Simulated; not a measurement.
Ge in space group Fd-3m (No. 227; Ge on 32e) at seven volumes, r²SCAN in a plane-wave PAW code, atoms relaxed at each in a fixed cubic cell. One row is withheld.

```csv
V (Å³/atom),P (GPa)
56.926,?
58.803,1.19
60.680,0.54
62.556,0.00
64.433,-0.46
66.310,-0.83
68.186,-1.10
```

Problem. Fit the shown pressures and predict the withheld one.

Solution. P = (3/2)B₀(x^(7/2) − x^(5/2))[1 + (3/4)(B′ − 4)(x − 1)] with x = (V₀/V)^(2/3). Least squares on the six rows gives V₀ = 62.521 Å³/atom, B₀ = 16.4 GPa, B′ = 5.67. At V = 56.926, x = 1.0645 and P = 2.00 GPa. The run itself gave 1.92 GPa.

The start of the workflow was typed in or built on a structure type. This is not diamond-type germanium but a hypothetical, far more open network of Ge₄ tetrahedra bonded corner to corner (the T-carbon type). The cell was relaxed with r²SCAN under the symmetry of its start; whether a distortion lowers the energy is not shown. The volume moved by 44 % from the start of the relaxation.

Potentials: the later of the program's two PAW sets.
